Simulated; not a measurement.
Input file for the program:

Input:
```yaml
crystal:
  lattice:
    - [1.8218456776, 1.0518430924, 9.8873966357]
    - [-1.8218456776, 1.0518430924, 9.8873966357]
    - [0.0, -2.1036861848, 9.8873966357]
  atoms:
    - { symbol: Zr, position: [0.8770582067, 0.8770582067, 0.8770582067] }
    - { symbol: Zr, position: [0.1229417933, 0.1229417933, 0.1229417933] }
    - { symbol: Br, position: [0.6103930532, 0.6103930532, 0.6103930532] }
    - { symbol: Br, position: [0.3896069468, 0.3896069468, 0.3896069468] }
    - { symbol: N, position: [0.8042538097, 0.8042538097, 0.8042538097] }
    - { symbol: N, position: [0.1957461903, 0.1957461903, 0.1957461903] }
kpoints:
  mp_grid: { grid: [9, 9, 9] }
hamiltonian:
  xc: r2scan
  dispersion: d4
  pseudopotentials: { kind: paw }
scf:
  occupations: { method: gaussian, width: 0.01 }
relax:
  f_tol: 0.01
  max_steps: 60
  cell: { stress_tol: 0.015 }
output: { eigenvalues: true }
```

Output (shortened):

```
basis.fft_grid_basis auto: the FFT boxes are laid along the combinations [[1, 0, -1], [0, 1, -1], [0, 0, 1]] of the cell's own vectors, 3.644, 3.644 and 10.109 …
Pseudopotential: Zr, paw, valence charge 12
Pseudopotential: Br, paw, valence charge 7
Pseudopotential: N, paw, valence charge 5
Functional definition: r2SCAN
Crystal: 6 atoms, lattice volume = 113.683 Å³
Basis set: ecut = 500 eV, 2917 PW (Γ), FFT grids on a1−a3, a2−a3, a3, exchange–correlation on 108×108×300 points (64 copies of the dense FFT grid, shifted against one another)
Bands: 30, of which v1, the nominal top of the filled ones, is band 24 counted from 1 (23 counted from 0)
Symmetry: 12 space group operations
Space group: R-3m (ITA 166), of the structure as read, at distance tolerance 4.8e-5 Å
k-points: 85 of 729
SCF iter   1: F=—  HF=-14757.315373 eV  |F-HF|=—  |Δ(HF+E_count)|=         —  Δρ=8.80e-3  dr2=1.55e-1  dr2_τ=2.86e-1  ethr=1.77e-3  ⟨swp⟩=6.8  Hψ=11961  notcnv=0
preconditioner: auto → Resta (q_TF=auto, 2.363 Å⁻¹)
SCF iter   2: F=—  HF=-14757.417796 eV  |F-HF|=—  |Δ(HF+E_count)|=   1.02e-1  Δρ=4.32e-3  dr2=1.82e-2  dr2_τ=3.33e-3  ethr=3.24e-4  ⟨swp⟩=2.2  Hψ=4827  notcnv=0  defer=145
SCF iter   3: F=—  HF=-14757.418623 eV  |F-HF|=—  |Δ(HF+E_count)|=   8.27e-4  Δρ=1.50e-3  dr2=1.66e-3  dr2_τ=3.61e-4  ethr=3.79e-5  ⟨swp⟩=2.9  Hψ=4642  notcnv=0  defer=145
SCF iter   4: F=—  HF=-14757.419022 eV  |F-HF|=—  |Δ(HF+E_count)|=   3.99e-4  Δρ=5.02e-4  dr2=1.77e-4  dr2_τ=2.61e-5  ethr=3.45e-6  ⟨swp⟩=2.0  Hψ=3999  notcnv=0  defer=145
SCF iter   5: F=—  HF=-14757.419089 eV  |F-HF|=—  |Δ(HF+E_count)|=   6.78e-5  Δρ=1.11e-4  dr2=1.63e-5  dr2_τ=1.45e-6  ethr=3.68e-7  ⟨swp⟩=2.4  Hψ=4005  notcnv=0  defer=145
SCF iter   6: F=—  HF=-14757.419095 eV  |F-HF|=—  |Δ(HF+E_count)|=   5.32e-6  Δρ=3.23e-5  dr2=1.47e-6  dr2_τ=1.04e-7  ethr=3.39e-8  ⟨swp⟩=2.1  Hψ=3824  notcnv=0  defer=145
SCF iter   7: F=-14757.419095 eV  HF=-14757.419095 eV  |F-HF|=1.79e-8  |Δ(HF+E_count)|=   1.44e-7  Δρ=4.82e-6  dr2=3.65e-8  dr2_τ=1.22e-9  ethr=2.08e-10  ⟨swp⟩=10.2  Hψ=13546  notcnv=0
SCF 1 converged in 7 iterations: F = -14757.419095 eV  dr2 = 3.65e-8
relax step   1: F+E_penalty+E_count = -14757.41909484 eV  Δ(F+E_penalty+E_count) = +0.000e0 eV  max|allowed force component| = 4.128e-3 eV/Å  Δτ_max = 0.0000 Å  P = -0.005 GPa  Ω = 113.683 Å³  (7 SCF iters, dr2 threshold 1.00e-7 eV, accepted)
Crystal: 6 atoms, lattice volume = 113.658 Å³
iter 1 solved again at ethr=1.91e-8 eV; its pass at ethr=3.10e-3 eV (dr2=9.16e-6 eV) is discarded
SCF iter   1: F=—  HF=-14757.419098 eV  |F-HF|=—  |Δ(HF+E_count)|=         —  Δρ=4.27e-5  dr2=9.46e-6  dr2_τ=1.68e-5  ethr=1.91e-8  ⟨swp⟩=2.1  Hψ=13872  notcnv=0
preconditioner: auto → Resta (q_TF=auto, 2.363 Å⁻¹)
SCF iter   2: F=—  HF=-14757.419106 eV  |F-HF|=—  |Δ(HF+E_count)|=   7.35e-6  Δρ=2.15e-5  dr2=1.20e-6  dr2_τ=5.24e-8  ethr=1.91e-8  ⟨swp⟩=2.0  Hψ=3885  notcnv=0
SCF iter   3: F=—  HF=-14757.419106 eV  |F-HF|=—  |Δ(HF+E_count)|=   1.90e-8  Δρ=9.17e-6  dr2=1.66e-7  dr2_τ=8.38e-9  ethr=2.50e-9  ⟨swp⟩=2.0  Hψ=3303  notcnv=0
SCF iter   4: F=—  HF=-14757.419106 eV  |F-HF|=—  |Δ(HF+E_count)|=   1.65e-8  Δρ=5.05e-6  dr2=3.55e-8  dr2_τ=6.06e-9  ethr=3.45e-10  ⟨swp⟩=2.0  Hψ=3906  notcnv=0
SCF iter   5: F=—  HF=-14757.419106 eV  |F-HF|=—  |Δ(HF+E_count)|=  4.27e-10  Δρ=1.60e-6  dr2=2.79e-9  dr2_τ=2.64e-10  ethr=7.41e-11  ⟨swp⟩=2.0  Hψ=3740  notcnv=0
SCF iter   6: F=-14757.419106 eV  HF=-14757.419106 eV  |F-HF|=1.09e-11  |Δ(HF+E_count)|=   1.64e-9  Δρ=3.26e-7  dr2=2.56e-10  dr2_τ=1.56e-11  ethr=3.71e-12  ⟨swp⟩=5.0  Hψ=9332  notcnv=0
SCF 2 converged in 6 iterations: F = -14757.419106 eV  dr2 = 2.56e-10
relax step   2: F+E_penalty+E_count = -14757.41910581 eV  Δ(F+E_penalty+E_count) = -1.097e-5 eV  max|allowed force component| = 2.175e-3 eV/Å  Δτ_max = 0.0009 Å  P = -0.003 GPa  Ω = 113.658 Å³  energy of the carried Pulay correction = +8.446e-6 eV  (6 SCF …
Crystal: 6 atoms, lattice volume = 113.667 Å³
iter 1 solved again at ethr=3.37e-9 eV; its pass at ethr=3.10e-3 eV (dr2=1.62e-6 eV) is discarded
SCF iter   1: F=—  HF=-14757.419102 eV  |F-HF|=—  |Δ(HF+E_count)|=         —  Δρ=3.08e-5  dr2=1.57e-6  dr2_τ=4.90e-6  ethr=3.37e-9  ⟨swp⟩=2.5  Hψ=14251  notcnv=0
preconditioner: auto → Resta (q_TF=auto, 2.363 Å⁻¹)
SCF iter   2: F=—  HF=-14757.419104 eV  |F-HF|=—  |Δ(HF+E_count)|=   1.38e-6  Δρ=1.62e-5  dr2=3.59e-7  dr2_τ=1.05e-8  ethr=3.27e-9  ⟨swp⟩=2.3  Hψ=4105  notcnv=0
SCF iter   3: F=—  HF=-14757.419103 eV  |F-HF|=—  |Δ(HF+E_count)|=   7.87e-8  Δρ=4.43e-6  dr2=2.34e-8  dr2_τ=4.20e-9  ethr=7.47e-10  ⟨swp⟩=2.0  Hψ=3740  notcnv=0
SCF iter   4: F=—  HF=-14757.419104 eV  |F-HF|=—  |Δ(HF+E_count)|=   1.53e-9  Δρ=2.03e-6  dr2=4.16e-9  dr2_τ=3.82e-10  ethr=4.86e-11  ⟨swp⟩=2.0  Hψ=3773  notcnv=0
SCF iter   5: F=-14757.419104 eV  HF=-14757.419104 eV  |F-HF|=1.15e-10  |Δ(HF+E_count)|=   1.15e-9  Δρ=6.87e-7  dr2=6.22e-10  dr2_τ=8.19e-11  ethr=1.65e-12  ⟨swp⟩=5.1  Hψ=10291  notcnv=0
SCF 3 converged in 5 iterations: F = -14757.419104 eV  dr2 = 6.22e-10
relax step   3: F+E_penalty+E_count = -14757.41910350 eV  Δ(F+E_penalty+E_count) = +2.308e-6 eV  max|allowed force component| = 4.681e-4 eV/Å  Δτ_max = 0.0003 Å  P = -0.003 GPa  Ω = 113.667 Å³  energy of the carried Pulay correction = +5.082e-6 eV  (5 SCF …
Crystal: 6 atoms, lattice volume = 113.667 Å³
iter 1 solved again at ethr=2.07e-7 eV; its pass at ethr=3.10e-3 eV (dr2=9.96e-5 eV) is discarded
SCF iter   1: F=—  HF=-14757.419097 eV  |F-HF|=—  |Δ(HF+E_count)|=         —  Δρ=1.37e-6  dr2=1.27e-9  dr2_τ=9.08e-10  ethr=2.07e-7  ⟨swp⟩=4.5  Hψ=20851  notcnv=0
preconditioner: auto → Resta (q_TF=auto, 2.363 Å⁻¹)
SCF iter   2: F=—  HF=-14757.419098 eV  |F-HF|=—  |Δ(HF+E_count)|=   2.11e-7  Δρ=9.48e-7  dr2=9.63e-10  dr2_τ=2.73e-10  ethr=2.64e-12  ⟨swp⟩=5.0  Hψ=8761  notcnv=0
SCF iter   3: F=—  HF=-14757.419098 eV  |F-HF|=—  |Δ(HF+E_count)|=  8.19e-11  Δρ=5.16e-7  dr2=2.31e-10  dr2_τ=3.37e-11  ethr=2.01e-12  ⟨swp⟩=2.1  Hψ=3288  notcnv=0
SCF iter   4: F=—  HF=-14757.419098 eV  |F-HF|=—  |Δ(HF+E_count)|=  6.37e-11  Δρ=1.77e-7  dr2=4.16e-11  dr2_τ=5.06e-12  ethr=1.00e-12  ⟨swp⟩=1.9  Hψ=3629  notcnv=0
SCF iter   5: F=—  HF=-14757.419098 eV  |F-HF|=—  |Δ(HF+E_count)|=  2.55e-11  Δρ=1.21e-7  dr2=1.91e-11  dr2_τ=3.79e-12  ethr=1.00e-12  ⟨swp⟩=1.0  Hψ=2550  notcnv=0
SCF iter   6: F=—  HF=-14757.419098 eV  |F-HF|=—  |Δ(HF+E_count)|=  1.82e-12  Δρ=6.52e-8  dr2=5.50e-12  dr2_τ=6.72e-13  ethr=1.00e-12  ⟨swp⟩=1.0  Hψ=2550  notcnv=0
SCF iter   7: F=-14757.419098 eV  HF=-14757.419098 eV  |F-HF|=9.09e-12  |Δ(HF+E_count)|=  9.09e-12  Δρ=3.53e-8  dr2=1.64e-12  dr2_τ=2.30e-13  ethr=1.00e-12  ⟨swp⟩=6.0  Hψ=10029  notcnv=0
SCF 4 converged in 7 iterations: F = -14757.419098 eV  dr2 = 1.64e-12
relax step   4: F+E_penalty+E_count = -14757.41909770 eV  Δ(F+E_penalty+E_count) = +5.804e-6 eV  max|allowed force component| = 4.692e-4 eV/Å  Δτ_max = 0.0000 Å  P = -0.003 GPa  Ω = 113.667 Å³  stress off target by 5.26e-3 GPa  SCF on the basis re-selected at …
basis re-selected at this cell: Δ(F+E_penalty+E_count) = +5.804e-6 eV, ΔP =  0.000 GPa vs the last step
the relaxation is at rest under the 12 symmetry operations that the run kept from its start: a minimum is not shown …
SCF converged after 7 iterations
Free energy (F): -14757.419098 eV
Harris-Foulkes:  -14757.419098 eV  (|F-HF|=9.09e-12)
Internal energy: -14757.419098 eV  (E = F + TS)
E sigma→0 (E₀):  -14757.419098 eV
Fermi energy:    8.951311 eV
--- Per-component energies (eV) ---
  E_band       = -322.276444
  E_kinetic    = 1200.358715
  E_local      = -4282.222003  (includes V_loc(G=0)·N_el)
  E_nonlocal   = 383.978582
  E_hartree    = 1687.467942
  E_xc         = -936.994187
  E_vxc        = -825.944651  (∫ρ·V_xc dr)
  E_paw        = -10737.799840  (= ΣΔE_a)
  E_vpaw       = -219.127321  (= ΣTr[D̂ρ^β])
  E_aug_tail   = 0.000065  (compensation charges beyond the density's cutoff)
  E_vtau       = 45.744248  (kinetic-family band-sum trace: ∫τ·v_τ [+ j·A + Jᵃ·Aᵃ] dr)
  E_ewald      = -2070.934278
  E_disp       = -0.569093  (pairwise vdW)
  E_core_change = -0.705000  (= ΣΔE_core)
  E_smearing   =  0.000000  (= −TS)
  E_closure    = 0.000000  (closes the sum)
  Σ components = -14757.419098   (vs F -14757.419098, Δ=0.00e0)
  [band-id]    e_kinetic+e_local+e_nonlocal+2·e_hartree+e_vxc+e_vpaw+e_augmentation_tail+e_vtau = -322.276482   (vs E_band -322.276444, Δ=-3.80e-5)
--- Forces (eV/Å), atoms counted from 1 ---
  atom   1  Zr     0.00000000     0.00000000    -0.00027599
  atom   2  Zr     0.00000000     0.00000000     0.00027599
  atom   3  Br     0.00000000     0.00000000     0.00031049
  atom   4  Br     0.00000000     0.00000000    -0.00031049
  atom   5  N      0.00000000     0.00000000    -0.00046921
  atom   6  N      0.00000000     0.00000000     0.00046921
  max |Σ_I F_I| component: 4.63e-18 eV/Å
--- Stress (GPa, compression-positive) ---
       -0.005261       0.000000       0.000000
        0.000000      -0.005261       0.000000
        0.000000       0.000000       0.002218
  P = ⅓ Tr σ = -0.0028 GPa (-0.028 kbar)
--- Band table (eV; the first three rows and the last of 85) ---
  k-point 0: bands = ["-42.0208", "-41.9633", "-19.6714", "-19.2785", "-19.2785", "-19.2039", "-19.1915", "-19.1915", "-7.4362", "-7.0877", "-6.0060", "-5.6878", "3.7573", "3.8301", "3.8301", "4.4343", "4.4343", "4.9241", "5.1980", "7.1969", "7.1969", …
  k-point 1: bands = ["-42.0163", "-41.9618", "-19.6656", "-19.3468", "-19.2908", "-19.2287", "-19.1982", "-19.1880", "-7.3305", "-7.0164", "-5.9632", "-5.6425", "3.6694", "3.7366", "3.9309", "4.2790", "4.6359", "5.1011", "5.4663", "6.6136", "6.8363", …
  k-point 2: bands = ["-42.0042", "-41.9584", "-19.6629", "-19.4824", "-19.3209", "-19.3044", "-19.2159", "-19.1863", "-7.0701", "-6.8422", "-5.8463", "-5.5257", "3.4691", "3.7208", "4.2008", "4.2133", "4.9685", "5.1802", "5.7016", "5.8008", "6.3006", …
  k-point 84: bands = ["-42.0163", "-41.9618", "-19.6656", "-19.3468", "-19.2908", "-19.2287", "-19.1982", "-19.1880", "-7.2268", "-7.1494", "-5.9177", "-5.6556", "3.4863", "3.9326", "4.0231", "4.2682", "4.6261", "4.6323", "6.1466", "6.5236", "6.7424", …
--- Relaxed structure (3 steps of the walk, 3 accepted, 1 SCFs on fresh bases) ---
  F+E_penalty+E_count = -14757.41909770 eV   max|allowed force component| = 4.692e-4 eV/Å   (the final SCF, on the basis selected at the relaxed cell)
  cell:  # Å, volume = 113.6670 Å³
    - [1.8220303163927802, 1.0519496936410286, 9.883992985526458]
    - [-1.8220303163927802, 1.0519496936410286, 9.883992985526458]
    - [0.0, -2.10389938728206, 9.883992985526458]
  atoms:
    - { symbol: Zr, position: [0.8770597838123969, 0.8770597838123969, 0.8770597838123969] }
    - { symbol: Zr, position: [0.1229402161876032, 0.1229402161876032, 0.12294021618760322] }
    - { symbol: Br, position: [0.6104121976945618, 0.6104121976945618, 0.6104121976945617] }
    - { symbol: Br, position: [0.3895878023054383, 0.3895878023054383, 0.3895878023054384] }
    - { symbol: N, position: [0.8042552539036951, 0.8042552539036951, 0.8042552539036952] }
    - { symbol: N, position: [0.1957447460963049, 0.1957447460963049, 0.19574474609630493] }
```

Cost: very roughly 4 core-minutes on shared cores.

The workflow started from a Materials Project entry (that database holds measured and hypothetical structures alike); the Crystallography Open Database copy checked does not list it. COD files the formula under space group No. 59, so this cell is another polymorph or a model. Whether it is the stable phase at ambient conditions was not checked. Symmetry was held in the r²SCAN+D4 relaxation; whether a distortion lowers the energy is not shown. No spin polarisation was allowed. Scalar-relativistic: spin–orbit coupling is off unless named, which matters more the heavier the elements.

Potentials: the later of the program's two PAW sets.

The program is a plane-wave DFT code.
